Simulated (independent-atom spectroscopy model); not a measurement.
X-ray reflectivity of HfO₂ / TiO₂ / WSe₂ / SiO₂

Calculated: specular X-ray reflectivity by Parratt recursion with Névot-Croce roughness and Henke factors; no beam divergence or background; θ is the grazing angle of incidence, not 2θ. Photon energy 17479.3 eV; layers from the top.

```
layer  density (g/cm³)  thickness (nm)  roughness of its top (nm)
 HfO₂             8.69            12.1                       0.65
 TiO₂             3.79            2.25                       0.75
 WSe₂             8.75            4.45                       0.75
 SiO₂              2.2       substrate                       0.62
```

```
θ (°)  log₁₀ R
 0.07    -0.03
 0.09    -0.04
 0.11    -0.05
 0.13    -0.07
 0.15    -0.11
 0.17    -0.21
 0.19    -0.62
 0.21    -0.95
 0.23    -0.96
 0.25    -1.43
 0.27    -4.16
 0.29    -1.73
 0.31    -1.45
 0.33    -1.55
 0.35    -1.96
 0.37    -2.99
 0.39    -3.08
 0.41    -2.50
 0.43    -2.47
 0.45    -2.71
 0.47    -3.05
 0.49    -3.18
 0.51    -3.26
 0.53    -3.64
 0.55    -5.00
 0.57    -3.80
 0.59    -3.32
 0.61    -3.22
 0.63    -3.37
 0.65    -3.84
 0.67    -5.13
 0.69    -4.42
 0.71    -3.96
 0.73    -3.95
 0.75    -4.23
 0.77    -4.94
 0.79    -5.37
 0.81    -4.74
 0.83    -4.63
 0.85    -4.87
 0.87    -5.61
 0.89    -5.95
 0.91    -5.21
 0.93    -5.05
 0.95    -5.21
 0.97    -5.73
 0.99    -6.80
 1.01    -5.97
 1.03    -5.68
 1.05    -5.77
```

The reflectivity stays below one half from 0.19° on. Away from its ends the grid shows 7 minima deeper than 0.02 in log₁₀ R, and log₁₀ R is -5.8 at 1.05°.
